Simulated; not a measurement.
An ordered 4-atom cell of CaZrN2 on the wurtzite lattice (P3m1), relaxed with r2SCAN in a plane-wave code. It is trigonal, P3m1 (No. 156); a = 3.700 Å, c = 5.668 Å in the conventional setting, 16.80 Å³ an atom. Around Ca lie 4 N at 2.27–2.50 Å; around Zr lie 4 N at 1.93–2.19 Å; around N lie 3 Zr at 2.19 Å and 1 Ca at 2.50 Å; around N lie 1 Zr at 1.93 Å and 3 Ca at 2.27 Å.

The axes x, y and z are those of this cell:
```xyz
4
Lattice="3.7000 0.0000 0.0000 -1.8500 3.2043 0.0000 0.0000 0.0000 5.6685" Properties=species:S:1:pos:R:3 pbc="T T T"
Ca    0.0000    2.1362   -0.1175
Zr    1.8500    1.0681    2.8634
N     0.0000    2.1362    2.3837
N     1.8500    1.0681    4.7902
```

Unstrained: The PBE gap is indirect, 2.024 eV (H to K), below the direct gap of 2.061 eV at H. r2SCAN gives an indirect gap of 2.333 eV, from H to K; the least direct gap is 2.371 eV at H. With HSE06 the valence top lies at H and the conduction bottom at K, 3.032 eV higher; the smallest vertical gap, at H, is 3.065 eV. Meshes: PBE 12×12×4, r2SCAN 12×12×4, HSE06 6×6×4. Strains are changes of length per length. After each strain the atoms were relaxed again with r2SCAN within the symmetry that the strain leaves, so tilts or polar shifts that break it weren't tested; points keep the names that they have in the unstrained zone. Values at 0 K without nuclear motion; spin polarisation is off, and the phase may be a hypothetical one.

(1) Apply biaxial +2.18 % in x and y, z held. How far does the gap move, against the unstrained cell?

(2) Estimate what isotropic -2.72 % on every length does to the gap.

Answers

(1) PBE: the gap goes from 2.024 to 1.997 eV (-0.027 eV). r2SCAN: the gap goes from 2.333 to 2.306 eV (-0.027 eV). HSE06: the gap goes from 3.032 to 2.995 eV (-0.037 eV). The r2SCAN energy rises by 12.9 meV an atom.

(2) PBE: the gap goes from 2.024 to 2.000 eV (-0.024 eV). r2SCAN: the gap goes from 2.333 to 2.305 eV (-0.028 eV). HSE06: the gap goes from 3.032 to 3.012 eV (-0.020 eV). The r2SCAN energy rises by 41.7 meV an atom.

The meshes of the hybrids are coarse, so their gaps aren't converged to the digits shown.

Wall time of the runs with 4 atoms in the input: PBE single point (3 runs), 3.5 to 3.9 s each; r2SCAN single point (3 runs), 7.7 to 8 s each; HSE06 single point (3 runs), 48 to 70 s each. They ran on 2 to 4 threads of Intel Xeon Platinum 8488C (Sapphire Rapids), where recorded. Launch command of the longest: `dft run input.yaml --threads 2 --pin off --max-ram 2211MiB --backend cpu --events-out ev --progress --plain --runs-dir out`. This isn't a like-for-like benchmark. Some hosts were shared with other jobs. The program was a development build.
